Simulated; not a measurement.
This cell of TaC (rock salt) is off equilibrium:

```
TaC
1.0
    0.00000     4.46231     4.46231
    2.23115     2.23115     4.46231
    2.23115     2.23115     0.00000
C Ta
2 2
Direct
  0.00000   0.00368   0.99632
  0.50000   0.99632   0.00368
  0.00000   0.51494   0.48506
  0.50000   0.48506   0.51494
```

All values below come from r2SCAN (plane waves to 500 eV, PAW, scalar-relativistic). k mesh 18×18×18 (Γ-centred), Fermi-Dirac smearing 0.05 eV. Compression counts positive. With partly filled bands, energies and forces of such displacements shift with the k mesh and the smearing. Spin-orbit coupling is left out, though Ta is heavy. TaC is run without spin polarisation. TaC was relaxed with its symmetry unable to fall.

**Question.** What forces act on the atoms (eV/Å, Cartesian)?

**Answer.** 
| atom | Fx | Fy | Fz |
|---|---|---|---|
| C1 | 0.000 | 0.000 | 0.003 |
| C2 | 0.000 | 0.000 | -0.003 |
| Ta3 | 0.000 | 0.000 | -1.353 |
| Ta4 | 0.000 | 0.000 | 1.353 |

**Question.** Give the stress tensor in GPa and the pressure.

**Answer.** 
```
    0.2      0.0      0.0
    0.0      0.2      0.0
    0.0      0.0      2.6
```
The pressure, a third of the trace, is 1.0 GPa.

(A displaced cell: forces are minus the slopes of the energy, force constants its curvatures, and phonons follow from these.)
